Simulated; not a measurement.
Ra₂NCl (space group R-3m, from a cell of Ba2NCl)

Level of theory: DFT, PBE, scalar-relativistic, no spin polarisation; plane waves to 600 eV with PAW datasets, 4×7×7 k-mesh, Gaussian smearing of 0.05 eV. The datasets are the program's generated set soft_2.

```
CELL_PARAMETERS angstrom
4.24702 2.45202 15.91161
-2.12351 1.22601 7.95581
0.00000 -2.45202 7.95581
ATOMIC_POSITIONS crystal
Ra 0.11557 0.23113 0.23113
Ra 0.38443 0.76887 0.76887
Cl 0.00000 0.00000 0.00000
N 0.25000 0.50000 0.50000
Ra 0.61557 0.23113 0.23113
Ra 0.88443 0.76887 0.76887
Cl 0.50000 0.00000 0.00000
N 0.75000 0.50000 0.50000
```

The start was a prototype's sites filled with these elements, not a measured cell.

The cell above (space group R-3m at a tolerance of 0.05 Å) comes from a relaxation within its symmetry on a finer mesh. All atoms were then moved at random (spread 0.10 Å) and the cell was relaxed without symmetry at fixed volume.

Problem. What does it relax into?

Solution. It returns: the energy ends within 0.1 meV/atom of the undisturbed cell and space group R-3m is found again (tolerance 0.05 Å). The test covers only distortions that fit this cell.

| step (a selection, trial steps included) | E − E(end) (meV/atom) |
| --- | --- |
| 1 | 77.7 |
| 2 | 9.0 |
| 3 | 0.1 |
| 4 | 0.0 |
| 5 | 0.0 |

 Spin–orbit coupling, which matters for such heavy elements, is left out. The k-mesh is coarse, so small energy differences aren't converged.

Wall-clock times with 8 atoms in the input, where recorded: PBE single point, 36 s; PBE fixed-volume relaxation, 8 min. They ran on 2 threads of AMD EPYC 9R14 (Zen 4). Launch command: `dft run input.yaml --threads 2 --pin off --max-ram 3072MiB --backend cpu --events-out ev --progress --plain --runs-dir out`. Each time covers all that its run computed. The hosts were shared with other jobs. The program was a development build.
